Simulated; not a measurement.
GeTe (alpha-GeTe type, space group R3m)

```xyz
4
Lattice="4.2266 2.4402 7.2798 -2.1133 1.2201 3.6399 0.0000 -2.4402 3.6399" Properties=species:S:1:pos:R:3 pbc="T T T"
Ge     0.0000     0.0000     2.5578
Ge     2.1133     1.2201     6.1977
Te     0.0000     0.0000     8.3620
Te     2.1133     1.2201    12.0019
```

In each cell atom 3 (Te, nearest neighbour Ge at 2.852 Å; its periodic images, 4.2 Å or more away, move with it) moves by s·(0.577, 0.577, 0.577) (along Cartesian [111]), the rest being held.

All values below come from PBE (plane waves to 420 eV, PAW, scalar-relativistic). k mesh 4×8×8 (Γ-centred), Fermi-Dirac smearing 0.05 eV. E stands for the smeared free energy. GeTe was relaxed with its symmetry unable to fall. Spin-orbit coupling is left out, though Te is heavy. The zero of ΔE is the undisplaced structure.

```csv
s (Å),ΔE (meV/cell)
-0.570,507
-0.456,withheld
-0.342,200
-0.228,95
-0.114,26
0.000,0
0.114,27
0.228,119
0.342,285
0.456,538
0.570,888
```

Q: Fit a polynomial form (powers 2, 3, 4) to the given rows and predict ΔE at s = -0.456.

A: Least squares on the 10 given rows: ΔE = (2042)·s² + (1032)·s³ + (326.1)·s⁴, in meV/cell with s in Å; root-mean-square residual 1.0 meV/cell. At -0.456 the fit gives 341 meV/cell; the calculation gives 337 meV/cell, so the interpolation is off by 4 (+1.2 %). The quadratic term alone would give 425 meV/cell.

(A displaced cell: forces are minus the slopes of the energy, force constants its curvatures, and phonons follow from these.)
